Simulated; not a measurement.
Input file for the program:

Input:
```yaml
crystal:
  lattice:
    - [-1.8673894676, 1.8673894676, 7.2607552035]
    - [1.8673894676, -1.8673894676, 7.2607552035]
    - [1.8673894676, 1.8673894676, -7.2607552035]
  atoms:
    - { symbol: Zr, position: [0.6761443026, 0.6761443026, 0.0] }
    - { symbol: Zr, position: [0.3238556974, 0.3238556974, 0.0] }
    - { symbol: V, position: [0.5, 0.0, 0.5] }
    - { symbol: V, position: [0.0, 0.5, 0.5] }
    - { symbol: Ge, position: [0.1265248305, 0.1265248305, 0.0] }
    - { symbol: Ge, position: [0.8734751695, 0.8734751695, 0.0] }
kpoints:
  mp_grid: { grid: [15, 15, 15] }
hamiltonian:
  xc: r2scan
  pseudopotentials: { kind: paw }
scf:
  occupations: { method: gaussian, width: 0.05 }
relax:
  f_tol: 0.01
  max_steps: 60
  cell: { stress_tol: 0.015 }
output: { eigenvalues: true }
```

Output (shortened):

```
basis.fft_grid_basis auto: the FFT boxes are laid along the combinations [[1, 0, 1], [0, 1, 1], [0, 0, 1]] of the cell's own vectors, 3.735, 3.735 and 7.726 Å …
Pseudopotential: Zr, paw, valence charge 12
Pseudopotential: V, paw, valence charge 13
Pseudopotential: Ge, paw, valence charge 14
Functional definition: r2SCAN
Crystal: 6 atoms, lattice volume = 101.277 Å³
Basis set: ecut = 500 eV, 2567 PW (Γ), FFT grids on a1+a3, a2+a3, a3, exchange–correlation on 120×120×240 points (64 copies of the dense FFT grid, shifted against one another)
Bands: 47, of which v1, the nominal top of the filled ones, is band 39 counted from 1 (38 counted from 0)
Symmetry: 16 space group operations
Space group: I4/mmm (ITA 139), of the structure as read, at distance tolerance 4.7e-5 Å
k-points: 288 of 3375
SCF 1 converged in 9 iterations: F = -22834.449636 eV  dr2 = 7.55e-9
relax step   1: F+E_penalty+E_count = -22834.44963614 eV  Δ(F+E_penalty+E_count) = +0.000e0 eV  max|allowed force component| = 1.014e-2 eV/Å  Δτ_max = 0.0000 Å  P = +0.001 GPa  Ω = 101.277 Å³  (9 SCF iters, dr2 threshold 1.00e-7 eV, accepted)
Crystal: 6 atoms, lattice volume = 101.311 Å³
SCF 2 converged in 7 iterations: F = -22834.449617 eV  dr2 = 2.67e-9
relax step   2: F+E_penalty+E_count = -22834.44961662 eV  Δ(F+E_penalty+E_count) = +1.952e-5 eV  max|allowed force component| = 6.702e-3 eV/Å  Δτ_max = 0.0018 Å  P = -0.059 GPa  Ω = 101.311 Å³  energy of the carried Pulay correction = -1.693e-5 eV  (7 SCF …
Crystal: 6 atoms, lattice volume = 101.260 Å³
SCF 3 converged in 11 iterations: F = -22834.449656 eV  dr2 = 9.47e-14
relax step   3: F+E_penalty+E_count = -22834.44965644 eV  Δ(F+E_penalty+E_count) = -2.030e-5 eV  max|allowed force component| = 3.480e-3 eV/Å  Δτ_max = 0.0013 Å  P = +0.031 GPa  Ω = 101.260 Å³  energy of the carried Pulay correction = +8.434e-6 eV  (11 SCF iters, accepted)
Crystal: 6 atoms, lattice volume = 101.279 Å³
SCF 4 converged in 6 iterations: F = -22834.449652 eV  dr2 = 3.33e-9
relax step   4: F+E_penalty+E_count = -22834.44965229 eV  Δ(F+E_penalty+E_count) = +4.153e-6 eV  max|allowed force component| = 5.911e-4 eV/Å  Δτ_max = 0.0004 Å  P = -0.003 GPa  Ω = 101.279 Å³  energy of the carried Pulay correction = -6.710e-7 eV  (6 SCF …
Crystal: 6 atoms, lattice volume = 101.279 Å³
SCF 5 converged in 6 iterations: F = -22834.449655 eV  dr2 = 4.95e-12
relax step   5: F+E_penalty+E_count = -22834.44965531 eV  Δ(F+E_penalty+E_count) = -3.025e-6 eV  max|allowed force component| = 6.362e-4 eV/Å  Δτ_max = 0.0000 Å  P = -0.003 GPa  Ω = 101.279 Å³  stress off target by 3.22e-3 GPa  SCF on the basis re-selected at …
SCF converged after 6 iterations
Stability not checked: this state was not tested for a lower state beside it, because too few of the mixer's solves of this state at the end of the SCF gave a …
Free energy (F): -22834.449655 eV
Harris-Foulkes:  -22834.449655 eV  (|F-HF|=1.46e-11)
Internal energy: -22834.445828 eV  (E = F + TS)
E sigma→0 (E₀):  -22834.447742 eV
Entropy (-TS):   -0.003827 eV (-0.638 meV/atom)
Fermi energy:    14.855230 eV
--- Per-component energies (eV) ---
  E_band       = -679.281312
  E_kinetic    = 1564.164537
  E_local      = -7743.606276  (includes V_loc(G=0)·N_el)
  E_nonlocal   = 907.523828
  E_hartree    = 3345.351804
  E_xc         = -707.166730
  E_vxc        = -932.422599  (∫ρ·V_xc dr)
  E_paw        = -12252.869892  (= ΣΔE_a)
  E_vpaw       = -1222.884491  (= ΣTr[D̂ρ^β])
  E_aug_tail   = 0.000410  (compensation charges beyond the density's cutoff)
  E_vtau       = 57.239563  (kinetic-family band-sum trace: ∫τ·v_τ [+ j·A + Jᵃ·Aᵃ] dr)
  E_ewald      = -7944.810934
  E_core_change = -3.032577  (= ΣΔE_core)
  E_smearing   = -0.003827  (= −TS)
  E_closure    = 0.000000  (closes the sum)
  Σ components = -22834.449655   (vs F -22834.449655, Δ=0.00e0)
--- Forces (eV/Å), atoms counted from 1 ---
  atom   1  Zr     0.00000000     0.00000000    -0.00063618
  atom   2  Zr     0.00000000     0.00000000     0.00063618
  atom   3  V      0.00000000     0.00000000     0.00000000
  atom   4  V      0.00000000     0.00000000     0.00000000
  atom   5  Ge     0.00000000     0.00000000    -0.00017396
  atom   6  Ge     0.00000000     0.00000000     0.00017396
  max |Σ_I F_I| component: 8.24e-18 eV/Å
--- Stress (GPa, compression-positive) ---
       -0.003222       0.000000       0.000000
        0.000000      -0.003222       0.000000
        0.000000       0.000000      -0.001120
  P = ⅓ Tr σ = -0.0025 GPa (-0.025 kbar)
--- Band table (eV; the first three rows and the last of 288) ---
  k-point 0: bands = ["-51.7592", "-51.6155", "-35.3434", "-35.2931", "-24.6160", "-24.6160", "-24.5381", "-24.4045", "-24.1030", "-24.1030", "-12.7509", "-12.7509", "-12.7500", "-12.6040", "-12.6040", "-12.5332", "-9.4810", "-9.4800", "-9.4717", "-9.4680", …
  k-point 1: bands = ["-51.7561", "-51.6186", "-35.3415", "-35.2934", "-24.6201", "-24.5941", "-24.5351", "-24.4073", "-24.1272", "-24.1004", "-12.7588", "-12.7582", "-12.7515", "-12.6132", "-12.6084", "-12.5288", "-9.4781", "-9.4779", "-9.4702", "-9.4667", …
  k-point 2: bands = ["-51.7472", "-51.6272", "-35.3364", "-35.2944", "-24.6323", "-24.5323", "-24.5266", "-24.4151", "-24.1948", "-24.0927", "-12.7786", "-12.7746", "-12.7632", "-12.6298", "-12.6208", "-12.5223", "-9.4724", "-9.4708", "-9.4664", "-9.4632", …
  k-point 287: bands = ["-51.7577", "-51.6171", "-35.3426", "-35.2931", "-24.6118", "-24.6111", "-24.5366", "-24.4059", "-24.1088", "-24.1081", "-12.7599", "-12.7489", "-12.7448", "-12.6092", "-12.6066", "-12.5377", "-9.4794", "-9.4791", "-9.4715", "-9.4668", …
--- Relaxed structure (4 steps of the walk, 3 accepted, 1 SCFs on fresh bases) ---
  F+E_penalty+E_count = -22834.44965531 eV   max|allowed force component| = 6.362e-4 eV/Å   (the final SCF, on the basis selected at the relaxed cell)
  cell:  # Å, volume = 101.2785 Å³
    - [-1.8671673992799849, 1.8671673992799849, 7.262579781546608]
    - [1.8671673992799849, -1.8671673992799849, 7.262579781546608]
    - [1.8671673992799849, 1.8671673992799849, -7.262579781546608]
  atoms:
    - { symbol: Zr, position: [0.6762070157315617, 0.6762070157315617, 0.0] }
    - { symbol: Zr, position: [0.32379298426843833, 0.32379298426843833, 0.0] }
    - { symbol: V, position: [0.5, 0.0, 0.5] }
    - { symbol: V, position: [0.0, 0.5, 0.5] }
    - { symbol: Ge, position: [0.1264485733205586, 0.1264485733205586, 0.0] }
    - { symbol: Ge, position: [0.8735514266794413, 0.8735514266794413, 0.0] }
```

Cost: around 7 core-minutes (rough) on shared cores.

The first step of the workflow began from a Materials Project structure, measured or hypothetical; the Crystallography Open Database copy checked does not list it. Its standing as an ambient phase is unchecked. The r²SCAN relaxation kept the symmetry of its start; whether a distortion lowers the energy is not shown. No spin polarisation was allowed. Scalar-relativistic: spin–orbit coupling is off unless named, which matters more the heavier the elements.

Potentials: the later of the program's two PAW sets.

The program is a plane-wave DFT code.
